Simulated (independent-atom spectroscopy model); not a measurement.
Er₂Al₃Si₂: X-ray fluorescence

Material: Er₂Al₃Si₂, density 6.061 g/cm³ (from a cell in the Crystallography Open Database). Calculated with the Sherman equation for a thick sample under monochromatic light: primary fluorescence only, ideal detector. Only a fixed set of main lines is modelled (Kα, Kβ; from Sc Lℓ, Lη, Lα, Lβ1-4,6,15, Lγ1-3; from Gd Mα and Mβ, which are rough), and Siegbahn partners within 80 eV are merged at their weighted mean. Lines under 1 keV or 0.3 % are left out.

Input settings:

```yaml
task: "xrf"
elements: ["Er", "Al", "Si"]
counts: [2, 3, 2]
density: 6.061   # g/cm^3
photon_energy: 40.0   # keV
incidence_angle: 60   # deg
take_off_angle: 40   # deg
```

Conditions: 40 keV photons, incidence 60°, take-off 40° from the surface.

| energy (keV) | assignment | relative intensity | depth (μm) |
| --- | --- | --- | --- |
| 1.405 | Er Mα1,2 | 2.0 | 0.91 |
| 6.151 | Er Lℓ | 3.2 | 4.8 |
| 6.944 | Er Lα1,2 | 100.0 | 6.5 |
| 7.058 | Er Lη | 1.9 | 6.7 |
| 7.745 | Er Lβ4 | 29.1 | 8.5 |
| 7.811 | Er Lβ1 | 89.3 | 8.7 |
| 7.909 | Er Lβ6 | 1.4 | 8.9 |
| 7.939 | Er Lβ3 | 42.0 | 9.0 |
| 8.189 | Er Lβ2,15 | 25.6 | 9.8 |
| 9.088 | Er Lγ1 | 9.9 | 5.5 |
| 9.412 | Er Lγ2,3 | 8.8 | 4.5 |

The depth is the 1/e sampling depth of each line in this geometry.

No peak is listed for Al, Si: its lines are not excited, lie outside the range or fall under the cut.
